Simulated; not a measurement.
HgO (space group Pnma)

Space group Pnma (No. 62); a = 6.6139 Å, b = 5.5547 Å, c = 3.5805 Å, α = β = γ = 90.00°

```tsv
atom	site	symmetry	x	y	z
Hg	4c	.m.	0.3851	0.2500	0.2530
O	4c	.m.	0.1366	0.2500	0.9230
```

The volume is varied about the relaxed value V₀ at fixed cell shape. The atoms relax within the cell's symmetry.

All values below come from PBEsol (plane waves to 420 eV, PAW, scalar-relativistic). k mesh 5×6×9 (Γ-centred), Fermi-Dirac smearing 0.05 eV. E stands for the smeared free energy. With the shape held, the modulus is that of even scaling; a crystal free to change shape is softer. HgO was relaxed with its symmetry unable to fall. Spin-orbit coupling is left out, though Hg is heavy. ΔE is measured from the relaxed starting cell.

```csv
V (Å³/atom),ΔE (meV/atom)
15.456,9.3
15.653,5.7
15.851,3.1
16.048,1.3
16.245,0.3
16.443,0.0
16.640,0.3
16.837,1.2
17.035,2.6
17.232,4.5
17.429,6.8
```

What is the fitted pressure derivative B₀′?

6.7.

What bulk modulus at fixed cell shape B₀ follows from a third-order Birch-Murnaghan fit?

42.8 GPa.

(A scan under strain: stresses follow from slopes of the energy per volume, elastic moduli from its curvatures.)
